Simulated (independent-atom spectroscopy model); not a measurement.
Simulated without chemical shifts from Dirac-Slater cross sections, dipole angular factors and TPP-2M paths; analyser transmission is flat. The TPP-2M gap parameter is set to 0, which shortens the paths if the solid is an insulator. Listed are full shells bound by more than 14 eV, with kinetic energy above 150 eV and area above 1 % of the strongest (a doublet is listed only if both partners pass the cuts on binding and kinetic energy, and then whole if its stronger partner passes 1 %); Auger lines and the 2s levels of N, O and F are left out, and shallow levels are bands in real solids. Conditions: photon energy 1253.6 eV, 90° between source and analyser; density 9.573 g/cm³.

Q: Which composition gives this spectrum?

```tsv
binding energy (eV)	relative intensity
21.6	71.9
23.5	56.5
32.7	9.6
42.2	4.2
69.7	4.7
111.5	6.4
226.4	100.0
237.9	66.9
400.9	46.9
463.4	17.4
563.4	15.4
```

In this model the signal per atom, relative to the largest, is 1.00 for the peak at 226.4, 0.0321 for the peak at 111.5.

A. Ta₂Be₁₇
B. TaBe₁₂
C. Ta₂Be
D. TaBe₂

A: D. Assignments: 21.6 Ta 4f7/2, 23.5 Ta 4f5/2, 32.7 Ta 5p3/2, 42.2 Ta 5p1/2, 69.7 Ta 5s, 111.5 Be 1s, 226.4 Ta 4d5/2, 237.9 Ta 4d3/2, 400.9 Ta 4p3/2, 463.4 Ta 4p1/2, 563.4 Ta 4s. Intensity over signal per atom gives Ta 100.0/1.00 ≈ 100, Be 6.4/0.0321 ≈ 200, in the ratio 1 : 2.
